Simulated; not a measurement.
Molecular dynamics on a 1×1×1 supercell (4 atoms) of KLaSe₂ (ordering on rocksalt), relaxed with r2SCAN. Forces come from PBE in a plane-wave code: constant energy and volume (NVE), velocities drawn at 300 K, steps of 3 fs. Computed, non-magnetic; the trajectory is short and the cell small, so nothing here is a converged average. The structure comes from a prototype and may be hypothetical.

```yaml
crystal:
  lattice:
    - [2.2194648411, 1.2814086235, 7.6052941655]
    - [-2.2194648411, 1.2814086235, 7.6052941655]
    - [0.0, -2.5628172469, 7.6052941655]
  atoms:
    - { symbol: K, position: [1.0, 0.0, 0.0] }
    - { symbol: La, position: [0.5, 0.5, 0.5] }
    - { symbol: Se, position: [0.237881382, 0.237881382, 0.237881382] }
    - { symbol: Se, position: [0.762118618, 0.762118618, 0.762118618] }
kpoints:
  mp_grid: { grid: [4, 4, 4] }
hamiltonian:
  xc: pbe
scf:
  occupations: { method: fermi_dirac, width: 0.026 }
md:
  ensemble: nve
  temperature: 300
  timestep: 3.0
  n_steps: 30
  initial_velocities: maxwell_boltzmann
  seed: 3459
```

Command: `dft run input.yaml --threads 4 --pin off --max-ram 3686MiB --backend cpu --events-out ev --progress --plain --runs-dir out`. It took 57 s on 4 threads of Arm Neoverse V2, with other jobs on the host, load about 0.5 per core; peak host memory 0.55 GiB.

```csv
step,t (fs),T (K),free energy F from step 0 (meV/atom),kinetic energy (meV/atom),largest force (eV/Å)
0,0,300,0.0,29.1,0.03
1,3,297,0.2,28.8,0.08
2,6,292,0.8,28.3,0.16
3,9,282,1.7,27.4,0.24
4,12,270,2.9,26.2,0.31
5,15,255,4.4,24.7,0.38
6,18,238,6.0,23.1,0.45
7,21,219,7.9,21.2,0.52
8,24,199,9.9,19.2,0.58
9,27,178,11.9,17.2,0.63
10,30,156,13.9,15.2,0.68
11,33,136,15.9,13.2,0.72
12,36,116,17.9,11.3,0.76
13,39,98,19.6,9.5,0.79
14,42,82,21.2,7.9,0.82
15,45,68,22.6,6.6,0.83
16,48,56,23.7,5.5,0.85
17,51,48,24.5,4.7,0.85
18,54,43,25.0,4.1,0.85
19,57,40,25.2,3.9,0.84
20,60,41,25.1,4.0,0.82
21,63,45,24.8,4.3,0.80
22,66,51,24.2,4.9,0.77
23,69,60,23.3,5.8,0.74
24,72,70,22.3,6.8,0.70
25,75,82,21.1,8.0,0.66
26,78,96,19.8,9.3,0.61
27,81,109,18.5,10.6,0.57
28,84,123,17.2,11.9,0.52
29,87,136,15.9,13.2,0.47
30,90,149,14.7,14.4,0.43
```

The temperature starts at 300 K, is lowest at step 19 (40 K, 57 fs) and ends at 149 K. The atoms start on their lattice sites with kinetic energy alone, so much of it first passes into potential energy. The conserved energy stays within 0.04 meV an atom. 

Positions (Å) and forces (eV/Å) at step 30:
```
K    2.422   1.349   7.552    -0.235  -0.069   0.175
La  -0.068  -0.041  11.428     0.285   0.170  -0.271
Se   0.007  -0.012   5.453    -0.005   0.038  -0.162
Se   0.012   0.051  17.353    -0.046  -0.140   0.257
```
